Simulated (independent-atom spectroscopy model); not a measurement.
# Angle-resolved photoemission from 3.9 nm La₂O₃ on InP

Simulated: angle-resolved photoelectron peak ratio of a uniform film on a substrate, with effective attenuation lengths from TPP-2M inelastic mean free paths (nominal band gaps) corrected for elastic scattering by the single-scattering albedo, Dirac-Hartree-Slater cross sections, magic-angle geometry in the dipole approximation. Angles are from the surface normal. Film La₂O₃ (6.38 g/cm³) on InP (4.81 g/cm³), photon energy 1253.6 eV, peaks La 3d5/2 (film) and In 3d5/2 (substrate).

Attenuation lengths: 0.795 nm for the film peak in the film, 1.31 nm for the substrate peak in the film and 1.61 nm in the substrate.

The ratio is R = R∞·[1 − exp(−d/(L_f cos θ))]/exp(−d/(L_s cos θ)), with L_f and L_s the first two lengths and R∞ = 1.184 the ratio of the bulk signals, which holds the third.

```csv
emission angle (°),film/substrate ratio
0,23.1
10,24.3
20,28.1
30,36.9
40,57.9
45,80.1
50,122
55,214
```
